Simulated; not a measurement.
# MnCl₂: input and output

input.yaml

```yaml
crystal:
  lattice:
    - [5.984775, 0.0, 0.0]
    - [0.0, 5.984775, 0.0]
    - [0.0, 0.0, 4.06472]
  atoms:
    - { symbol: Mn, position: [0.0, 0.0, 0.0] }
    - { symbol: Mn, position: [0.5, 0.5, 0.5] }
    - { symbol: Cl, position: [0.305, 0.305, 0.0] }
    - { symbol: Cl, position: [0.195, 0.805, 0.5] }
    - { symbol: Cl, position: [0.695, 0.695, 0.0] }
    - { symbol: Cl, position: [0.805, 0.195, 0.5] }
  symmetry: { tolerance: 0.0003 }
kpoints:
  mp_grid: { grid: [6, 6, 8], shift: [0, 0, 0] }
  band_path:
    path:
      - [0.0, 0.0, 0.0]
      - [0.0, 0.5, 0.0]
      - [0.5, 0.5, 0.0]
      - [0.0, 0.0, 0.0]
      - [0.0, 0.0, 0.5]
      - [0.0, 0.5, 0.5]
      - [0.5, 0.5, 0.5]
      - [0.0, 0.0, 0.5]
      - [0.0, 0.5, 0.0]
      - [0.0, 0.5, 0.5]
      - [0.5, 0.5, 0.0]
    npoints: 6
magnetization:
  spin_polarized: false
scf:
  occupations: { method: fermi_dirac }
  lower_state_search: "off"
  max_iter: 200
hamiltonian:
  pseudopotentials: { kind: paw }
  xc: r2scan
basis:
  ecutwfc: 500
  fft_grid_basis: typed
output:
  forces: true
  stress: true
  eigenvalues: true
  bader: true
  populations: true
  elf: true
  write_potential: true
  volumetric_format: npy
  dos:
    e_range: [-12, 8]
    de: 0.05
    projected: { site_lists: { Cl: [Cl], Mn: [Mn] } }
checkpoint:
  read: saved_state
```

The run starts from an earlier solution of this cell. 

Excerpt of what it printed:

```
Pseudopotentials: kind: paw
Pseudopotential: Mn, paw, valence charge 15, recommended cutoff 500 eV (meta_gga), Mn.paw
Pseudopotential: Cl, paw, valence charge 7, recommended cutoff 500 eV (meta_gga), Cl.paw
Functional definition: r2SCAN
  exchange = r2scan_x(k0 = k0, k1 = k1, a1 = a1)
  correlation = r2scan_c
Crystal: 6 atoms, lattice volume = 145.588 Å³
Basis set: ecut = 500 eV, 3675 PW (Γ), exchange–correlation on 180×180×120 points (64 copies of the dense FFT grid, shifted against one another)
Bands: 35, of which v1, the nominal top of the filled ones, is band 29 counted from 1 (28 counted from 0)
Symmetry: 16 space group operations
Space group: P42/mnm (ITA 136), of the structure as read, at distance tolerance 1.6e-3 Å
k-points: 50 of 288
Initial density: read from a saved state, or passed on in memory by an earlier SCF of this step, an earlier step, the calling program or the single point that the run made first
Functional: x = r2scan, c = r2scan; τ floored in thin density (d = 2e-4 eV/Å³)
SCF iter   1: F=-12143.3334 eV  Δρ=7.68e-3  dr2=8.57e-3  dr2_τ=3.89e-3
SCF iter   2: F=-12143.3412 eV  Δρ=1.33e-3  dr2=1.38e-3  dr2_τ=1.68e-4
SCF iter   3: F=-12143.3413 eV  Δρ=1.21e-3  dr2=7.45e-4  dr2_τ=3.79e-5
SCF iter   4: F=-12143.3415 eV  Δρ=5.72e-4  dr2=2.77e-4  dr2_τ=1.02e-5
SCF iter   5: F=-12143.3416 eV  Δρ=2.62e-4  dr2=7.74e-5  dr2_τ=3.60e-6
SCF iter   6: F=-12143.3417 eV  Δρ=1.56e-4  dr2=1.66e-5  dr2_τ=1.06e-6
SCF iter   7: F=-12143.3417 eV  Δρ=2.22e-5  dr2=4.40e-7  dr2_τ=3.38e-8
SCF iter   8: F=-12143.3417 eV  Δρ=7.53e-6  dr2=6.89e-8  dr2_τ=8.77e-10
Free energy (F): -12143.3417 eV
Harris-Foulkes:  -12143.3417 eV  (|F-HF|=6.32e-8)
Internal energy: -12142.9612 eV  (E = F + TS)
E sigma→0 (E₀):  -12143.1514 eV
Entropy (-TS):   -0.3805 eV (-63.416 meV/atom)
Fermi energy:    4.1862 eV
--- Per-component energies (eV) ---
  E_band       = -893.4697
  E_kinetic    = 1235.8474
  E_local      = -6749.1092  (includes V_loc(G=0)·N_el)
  E_nonlocal   = 613.4832
  E_hartree    = 2711.8844
  E_xc         = -623.3560
  E_vxc        = -842.2360  (∫ρ·V_xc dr)
  E_paw        = -5294.8746  (= ΣΔE_a)
  E_vpaw       = -623.7973  (= ΣTr[D̂ρ^β])
  E_aug_tail   = 0.0001  (compensation charges beyond the density's cutoff)
  E_vtau       = 48.5513  (kinetic-family band-sum trace: ∫τ·v_τ [+ j·A + Jᵃ·Aᵃ] dr)
  E_ewald      = -4035.7249
  E_core_change = -1.1117  (= ΣΔE_core)
  E_smearing   = -0.3805  (= −TS)
--- Forces (eV/Å), atoms counted from 1 ---
  atom   1  Mn     0.0000     0.0000     0.0000
  atom   2  Mn     0.0000     0.0000     0.0000
  atom   3  Cl     0.0968     0.0968     0.0000
  atom   4  Cl    -0.0968     0.0968     0.0000
  atom   5  Cl    -0.0968    -0.0968     0.0000
  atom   6  Cl     0.0968    -0.0968     0.0000
--- Stress (GPa, compression-positive) ---
      -11.2851       0.0000       0.0000
        0.0000     -11.2851       0.0000
        0.0000       0.0000     -15.6182
  P = ⅓ Tr σ = -12.7295 GPa (-127.295 kbar)
--- Bader charges: 6 sites ---
  site symbol  charge [e]  shift [e]
     0     Mn      1.2421     0.0038
     1     Mn      1.2421     0.0038
     2     Cl     -0.6211     0.0019
     3     Cl     -0.6211     0.0019
     4     Cl     -0.6211     0.0019
     5     Cl     -0.6211     0.0019
```

Origin: a known structure type with other elements, at an estimated volume, so it need not be a known compound. Caveats: no spin polarisation, so a magnetic state may lie lower.

The run behind this (6 atoms in its input) needed 1.9 min of wall time on one thread (processor not recorded). The program was a development build.
